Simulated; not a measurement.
CeO2:
```yaml
crystal:
  lattice:
    - [0.00000, 2.69903, 2.69903]
    - [2.69903, 0.00000, 2.69903]
    - [2.69903, 2.69903, 0.00000]
  atoms:
    - { symbol: Ce, position: [0.00000, 0.00000, 0.00000] }
    - { symbol: O, position: [0.25000, 0.25000, 0.25000] }
    - { symbol: O, position: [0.75000, 0.75000, 0.75000] }
```

The unnamed program at the PBEsol level (PAW) gives a gap of 1.98 eV without spin–orbit coupling, maximum on the K–Γ line, 28 % of the way from K, minimum at L.

**Question.** What happens when spin–orbit coupling is switched on?

**Answer.** The gap shrinks by 0.08 eV, to 1.90 eV; maximum on the K–Γ line, 28 % of the way from K, minimum at L.

**Question.** Give the electron effective mass with spin–orbit coupling.

**Answer.** 1.7, 11, 11 mₑ (principal values).

**Question.** Give the hole effective mass with spin–orbit coupling.

**Answer.** 1.1, 1.3, 1.9 mₑ (principal values).

Space group Fm-3m (fluorite). The PBEsol relaxation kept the symmetry of its start; phonons on a q-mesh show no instability. The run is not spin-polarised. The 4f shell is in the valence. No Hubbard U is applied.

Potentials: the later of the program's two PAW sets.
